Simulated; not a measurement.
ZrTa:
```yaml
crystal:
  lattice:
    - [0.00000, 2.82124, 2.82124]
    - [2.82124, 0.00000, 2.82124]
    - [2.82124, 2.82124, 0.00000]
  atoms:
    - { symbol: Ta, position: [0.00000, 0.00000, 0.00000] }
    - { symbol: Zr, position: [0.50000, 0.50000, 0.50000] }
```

Relaxed with r²SCAN.

Problem. Give the Bader charges and basin volumes of the independent atoms, DFT-r²SCAN with PAW potentials.

Solution. 

```csv
atom,Bader charge (e),Bader volume (Å³)
Ta1,-0.62,26.4
Zr2,+0.62,18.6
```

Space group Fm-3m (rock salt). The start of the workflow was typed in or built on a structure type; neither database checked (COD, Materials Project) lists it. Its standing as an ambient phase is unchecked. The r²SCAN relaxation kept the symmetry of its start. At this level the phase is mechanically unstable. The run is not spin-polarised. Its formation energy is positive at this level; the cell is hypothetical and held in place by its symmetry. Spin–orbit coupling is left out wherever it is not named.

Potentials: the earlier of the program's two PAW sets. The files were generated under PBE; for other functionals the program regenerates the frozen cores, and for LDA and PBEsol the local potential too.
